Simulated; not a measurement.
Formation energies in the Cl–Cu system, lowest calculated structure of each composition. All values below come from PBEsol (plane waves to 420 eV, PAW, scalar-relativistic). Element references, the lowest calculated here: Cl (Cmce), Cu (Fm-3m); gases are represented by their molecular solids.

```
phase  x(Cu)  space group  E_f (eV/atom)
-----  -----  -----------  -------------
Cl     0.000         Cmce           0.00
CuCl2  0.333        Fm-3m          -0.03
CuCl   0.500        F-43m          -0.36
Cu     1.000        Fm-3m           0.00
```

Q: Construct the convex hull: which compounds lie on it, and how far above it are the others?

A: On the hull of these phases: CuCl. CuCl2 in the fluorite structure lies 0.21 eV/atom above. That cell is hypothetical: real CuCl2 is monoclinic, with Cu in distorted, roughly square-planar coordination, so this height doesn't show that real CuCl2 is unstable.

Hull of the energies calculated here, no anion corrections, zero temperature, no zero-point energy; an uncalculated phase could lie lower. Values are rounded to 0.01 eV/atom. CuCl2 was calculated only in a hypothetical fluorite cell (Fm-3m), held cubic by symmetry, and not in its real monoclinic structure. The compounds carry no spin polarisation. A magnetic state may lie lower. No Hubbard U is applied. A magnetic insulating state can be missed without it.
